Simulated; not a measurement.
Formation energy of NaTl-type MgPa

The computed numbers are results of PBEsol, scalar-relativistic (collinear spin) in a plane-wave PAW code at 420 eV, 8×8×8 k-mesh, Gaussian smearing of 0.05 eV; PAW files: the program's generated set soft_2.

The start was a prototype's sites filled with these elements, not a measured cell.

The structure is cubic, space group Fd-3m (No. 227). Conventional cell: a = 7.169 Å, b = 7.169 Å, c = 7.169 Å, α = 90.00°, β = 90.00°, γ = 90.00°. Pa (site symmetry -43m) is surrounded by 4 Pa at 3.10 Å and 4 Mg at 3.10 Å. Mg (site symmetry -43m) is surrounded by 4 Pa at 3.10 Å and 4 Mg at 3.10 Å. (Neighbours are counted to 15 % beyond the shortest distance.)

The elements were computed in their standard states with the same datasets, cutoff and functional (metals past bismuth relaxed, though not below 94.5 % of their measured volumes, the rest of the way estimated from pressure and bulk modulus). Total energies depend on the potentials used, so only differences within one code and one set of settings carry meaning.

Energy of the relaxed cell (4 atoms, smearing extrapolated to zero): -30755.700 eV. Elements, in eV/atom: Pa -13466.883, Mg -1912.049.

Q: What is the formation energy?

A: [-30755.700 − (2 × -13466.883 + 2 × -1912.049)] / 4 = 0.54 eV/atom, or 52 kJ per mole of atoms.

The value is for 0 K, without zero-point energy. A positive value means that this structure is unstable even against the elements at this level.

These numbers lack spin–orbit coupling. The starting moments died out; a magnetic state reached from other starts isn't excluded.

Timing: 5 of the runs behind this (inputs of 4 atoms) took 14 to 34 s of wall time each (median 15 s), on 4 threads (processor not recorded). The program was a development build.
